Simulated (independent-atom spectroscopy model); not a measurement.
Simulated: angle-resolved photoelectron peak ratio of a uniform film on a substrate, with effective attenuation lengths from TPP-2M inelastic mean free paths (nominal band gaps) corrected for elastic scattering by the single-scattering albedo, Dirac-Hartree-Slater cross sections, magic-angle geometry in the dipole approximation. Angles are from the surface normal. Film Co (8.77 g/cm³) on SrTiO₃ (5.12 g/cm³), photon energy 1486.7 eV, peaks Co 2p3/2 (film) and O 1s (substrate).

Attenuation lengths: 0.905 nm for the film peak in the film, 1.16 nm for the substrate peak in the film and 1.58 nm in the substrate.

Task: The model is R = R∞·[1 − exp(−d/(L_f cos θ))]/exp(−d/(L_s cos θ)), with L_f and L_s the lengths of the film and substrate peaks in the film, and R∞ = 4.273 the ratio of the two bulk signals. How thick is the film?

```
emission angle (°)  film/substrate ratio
                 0                  54.1
                10                  56.4
                20                  64.3
                30                  81.8
                40                   122
                45                   162
                50                   233
```

Result: d = 3.0 nm. At normal emission 1 − exp(−d/L_f) = 0.964 and exp(−d/L_s) = 0.0761, which gives R ≈ 54.1.
